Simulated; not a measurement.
TiPbO₃:
```cif
data_O3PbTi
_chemical_formula_sum 'Ti1 Pb1 O3'
_space_group_name_H-M_alt 'P4mm'
_space_group_IT_number 99
_space_group_name_Hall 'P 4 -2'
_cell_length_a 3.86053
_cell_length_b 3.86053
_cell_length_c 4.25941
_cell_angle_alpha 90.000
_cell_angle_beta 90.000
_cell_angle_gamma 90.000
loop_
_atom_site_label
_atom_site_type_symbol
_atom_site_symmetry_multiplicity
_atom_site_Wyckoff_symbol
_atom_site_fract_x
_atom_site_fract_y
_atom_site_fract_z
_atom_site_occupancy
Ti1 Ti 1 b 0.50000 0.50000 0.46583 1
Pb1 Pb 1 a 0.00000 0.00000 0.00594 1
O1 O 1 b 0.50000 0.50000 0.87941 1
O2 O 2 c 0.00000 0.50000 0.37740 1
```

Relaxed at zero pressure with the unnamed program at the PBEsol level (PAW).

Task: The volume is lowered by 3 % and shape and atoms relax at that volume. What pressure results, and how do the axes share the change?

Result: 1.6 GPa; a 0.4 %, b 0.4 %, c -3.7 %; the energy rises by 2 meV/atom.

Task: Give the new structure.

Result: 
Space group P4mm (No. 99); a = 3.874 Å, b = 3.874 Å, c = 4.102 Å, α = 90.00°, β = 90.00°, γ = 90.00°

```csv
atom,site,symmetry,x,y,z
Ti,1b,4mm,0.5000,0.5000,0.4575
Pb,1a,4mm,0.0000,0.0000,0.9908
O,1b,4mm,0.5000,0.5000,0.8917
O,2c,2mm.,0.0000,0.5000,0.3830
```

The phase is kept; no other phase was compared at this pressure.

The cell was relaxed with PBEsol under the symmetry of its start. No spin polarisation was allowed. Spin–orbit coupling is left out wherever it is not named.

Potentials: the later of the program's two PAW sets.
